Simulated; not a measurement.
## NaNbO₃: computed property card

NaNbO3:
```
NaNbO3
1.0
    5.46973     0.00000     0.00000
    0.00000     7.68061     0.00000
    0.00000     0.00000     5.38148
Na Nb O
4 4 12
Direct
  0.46823   0.25000   0.99373
  0.96823   0.25000   0.50627
  0.53177   0.75000   0.00627
  0.03177   0.75000   0.49373
  0.00000   0.00000   0.00000
  0.50000   0.50000   0.50000
  0.00000   0.50000   0.00000
  0.50000   0.00000   0.50000
  0.01761   0.25000   0.07705
  0.51761   0.25000   0.42295
  0.98239   0.75000   0.92295
  0.48239   0.75000   0.57705
  0.29072   0.53977   0.20790
  0.79072   0.96023   0.29210
  0.70928   0.03977   0.79210
  0.20928   0.46023   0.70790
  0.70928   0.46023   0.79210
  0.20928   0.03977   0.70790
  0.29072   0.96023   0.20790
  0.79072   0.53977   0.29210
```

Space group Pnma (No. 62); conventional cell a = 5.470 Å, b = 7.681 Å, c = 5.381 Å, α = 90.00°, β = 90.00°, γ = 90.00°.

Method: LDA in a plane-wave PAW code. Structure relaxed to zero pressure with the same functional. Other levels are named where they apply.

Cell and energy:

```yaml
volume_per_atom: 11.30 Å³
density: 4.82 g/cm³
Formation energy from the elements (no fitted shifts): -2.63 eV/atom
```

Electronic structure:

```yaml
band_gap: 2.20 eV (smallest direct gap 2.23 eV)
valence_band_maximum: off the standard path, at k = (-0.104, 0.000, 0.156) in fractions of the reciprocal vectors
conduction_band_minimum: at Γ
Electron effective mass, band 1 of 2 at the edge: 0.42 along x, 0.57 along y, 0.41 along z (mₑ)
Electron effective mass, band 2 of 2 at the edge: 0.51 along x, 0.32 along y, 0.60 along z (mₑ)
```

Mechanics:

```yaml
Bulk modulus (Birch–Murnaghan fit): 131 GPa
Pressure derivative B′: 4.3
Elastic constants (relaxed ions, GPa): C11 = 252, C22 = 283, C33 = 235, C12 = 83.8, C13 = 87.3, C23 = 41.4, C44 = 82.9, C55 = 112, C66 = 86.2
mechanical_stability: stable (all eigenvalues of C positive)
hill_bulk_and_shear_moduli: 132 and 92.2 GPa
Young's modulus: 224 GPa
Poisson's ratio: 0.22
debye_temperature_from_the_elastic_constants: 642 K
```

Phonons:

```yaml
Highest zone-centre frequency (without LO–TO term): 914 cm⁻¹
zone_centre_stability: unstable, softest mode 114i cm⁻¹
```

The LDA relaxation kept the symmetry of its start. No spin polarisation was allowed. The references are the lowest solids computed at this level, not always the standard phases (solids in place of the gases). Scalar-relativistic: spin–orbit coupling is off unless named, which matters more the heavier the elements.

Potentials: the later of the program's two PAW sets.
